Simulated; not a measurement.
# An elastic constant from a strain scan in Ni$_{3}$Ge

Method: DFT PBE, scalar-relativistic, plane waves, PAW. Settings: plane waves to 420 eV, k-mesh 14×14×14 (Γ-centred), Gaussian smearing 0.15 eV. No spin polarisation. A magnetic state may lie lower. Energies are free energies at this smearing, counted from the undisturbed cell; pressure is positive in compression.

Zero of the scan (relaxed at this level; it needn't be the usual structure):

```yaml
crystal:
  lattice:
    - [3.57792, 0.00000, 0.00000]
    - [0.00000, 3.57792, 0.00000]
    - [0.00000, 0.00000, 3.57792]
  atoms:
    - { symbol: Ni, position: [0.50000, 0.00000, 0.50000] }
    - { symbol: Ni, position: [0.00000, 0.50000, 0.50000] }
    - { symbol: Ni, position: [0.50000, 0.50000, 0.00000] }
    - { symbol: Ge, position: [0.00000, 0.00000, 0.00000] }
```

The cell is strained by ε times the Voigt pattern (1, 0, 0, 0, 0, 0) (xx, yy, zz, yz, xz, xy; engineering shear) with fractional coordinates fixed. The cell holds 4 atoms in V0 = 45.80 Å³. The stress column is τ = (1/V0) dE/dε, got from the stress tensor σ (compression positive) at each point as −det(1 + εP) σ : P(1 + εP)⁻¹, with P the pattern as a tensor.

```csv
ε,ΔE (meV/atom),τ (GPa)
-0.0400,17.180,-12.422
-0.0300,9.506,-9.082
-0.0200,4.160,-5.906
-0.0100,1.029,-2.886
0.0000,0.000,-0.019
0.0100,0.966,2.698
0.0200,3.824,5.271
0.0300,8.468,7.702
0.0350,11.430,8.867
0.0400,?,?
```

Question: Which combination of elastic constants does this scan measure, and how large is it?

Answer: For small ε, τ = τ0 + Kε with K = pᵀCp, which for this pattern is C11 in the cubic axes. The parabola through τ at ε = -0.0100, 0 and 0.0100 has slope K = 279 GPa at zero. The energies per cell, E = NΔE, of the same two points give K = 2[E(ε₊)/ε₊ − E(ε₋)/ε₋]/[(ε₊ − ε₋)V0] = 279 GPa, in agreement.

Question: Predict the withheld row at ε = 0.0400 from the harmonic law, and compare.

Answer: ΔE = V0(τ0 ε + Kε²/2)/N = 15.907 meV/atom and τ = 11.15 GPa. The calculation gives 14.802 meV/atom and 10.00 GPa: the energy lies 7 % below the harmonic value, as bonds soften when stretched.

In a metal these slopes depend on the k mesh and the smearing.

Cost: 10 runs of about 1.9 core-minutes in all, on Intel Xeon 6975P-C (Granite Rapids) (shared hosts).